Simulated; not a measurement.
A relaxed structure of TiB$_{2}$. Space group P6/mmm (No. 191), AFLOW prototype AB2_hP3_191_a_d (C32, as in AlB2). Method: PBEsol (plane waves to 420 eV, PAW, scalar-relativistic).

```cif
data_B2Ti
_chemical_formula_sum 'B2 Ti1'
_space_group_name_H-M_alt 'P6/mmm'
_space_group_IT_number 191
_space_group_name_Hall '-P 6 2'
_cell_length_a 3.01707
_cell_length_b 3.01707
_cell_length_c 3.18558
_cell_angle_alpha 90.000
_cell_angle_beta 90.000
_cell_angle_gamma 120.000
loop_
_atom_site_label
_atom_site_type_symbol
_atom_site_symmetry_multiplicity
_atom_site_Wyckoff_symbol
_atom_site_fract_x
_atom_site_fract_y
_atom_site_fract_z
_atom_site_occupancy
B1 B 2 d 0.33333 0.66667 0.50000 1
Ti1 Ti 1 a 0.00000 0.00000 0.00000 1
```

```json
{
  "volume_per_atom": "8.37 Å³",
  "band_gap": "no gap (metallic)",
  "Density of states at the Fermi level": "about 0.12 states/eV/atom (0.05 eV Fermi–Dirac broadening, 18×18×15 k-mesh)",
  "shortest_distances": "B–B 1.74 Å; B–Ti 2.36 Å; Ti–Ti 3.02 Å",
  "k-mesh": "18×18×15"
}
```

No spin polarisation in the result.

It was reached from a disturbed copy of a P4/mmm (No. 123) cell, against which it lies -1.22 eV/atom.

The first start was generated by placing the elements on the sites of a structure type. A measured structure of TiB2 has the same space group, P6/mmm (No. 191); the sites were not compared with it.
